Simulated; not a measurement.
Given:

BeSnN2:
```cif
data_Be4N8Sn4
_chemical_formula_sum 'Sn4 Be4 N8'
_space_group_name_H-M_alt 'Pna21'
_space_group_IT_number 33
_space_group_name_Hall 'P 2c -2n'
_cell_length_a 5.50085
_cell_length_b 6.23552
_cell_length_c 5.10086
_cell_angle_alpha 90.000
_cell_angle_beta 90.000
_cell_angle_gamma 90.000
loop_
_atom_site_label
_atom_site_type_symbol
_atom_site_symmetry_multiplicity
_atom_site_Wyckoff_symbol
_atom_site_fract_x
_atom_site_fract_y
_atom_site_fract_z
_atom_site_occupancy
Sn1 Sn 4 a 0.39643 0.12233 0.49644 1
Be1 Be 4 a 0.07475 0.12444 0.99956 1
N1 N 4 a 0.10317 0.64719 0.40362 1
N2 N 4 a 0.05277 0.10148 0.34640 1
```

This is the r²SCAN-relaxed structure.

Q: All from the unnamed program at the r²SCAN level (PAW), unless another level is named. Estimate the Bader charges.

A: Sn +1.99, Be +1.73, N -1.86 to -1.85 e.

Space group Pna2_1. The start of the workflow was typed in or built on a structure type; neither database checked (COD, Materials Project) lists it. Its standing as an ambient phase is unchecked. The cell was relaxed with r²SCAN under the symmetry of its start; its stability against distortions is not shown here. Scalar-relativistic: spin–orbit coupling is off unless named, which matters more the heavier the elements.

Potentials: the earlier of the program's two PAW sets. The files were generated under PBE; for other functionals the program regenerates the frozen cores, and for LDA and PBEsol the local potential too.
